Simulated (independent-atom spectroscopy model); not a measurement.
**Angle-resolved photoemission from 7.4 nm CuO on InP**

Simulated: angle-resolved photoelectron peak ratio of a uniform film on a substrate, with effective attenuation lengths from TPP-2M inelastic mean free paths (nominal band gaps) corrected for elastic scattering by the single-scattering albedo, Dirac-Hartree-Slater cross sections, magic-angle geometry in the dipole approximation. Angles are from the surface normal. Film CuO (5.72 g/cm³) on InP (4.81 g/cm³), photon energy 5414.7 eV, peaks Cu 2s (film) and In 2p3/2 (substrate).

Attenuation lengths: 5.72 nm for the film peak in the film, 2.50 nm for the substrate peak in the film and 2.98 nm in the substrate.

The ratio is R = R∞·[1 − exp(−d/(L_f cos θ))]/exp(−d/(L_s cos θ)), with L_f and L_s the first two lengths and R∞ = 0.4966 the ratio of the bulk signals, which holds the third.

```csv
emission angle (°),film/substrate ratio
0,6.97
10,7.35
20,8.68
30,11.8
40,19.3
45,27.5
50,43.1
55,77.7
```
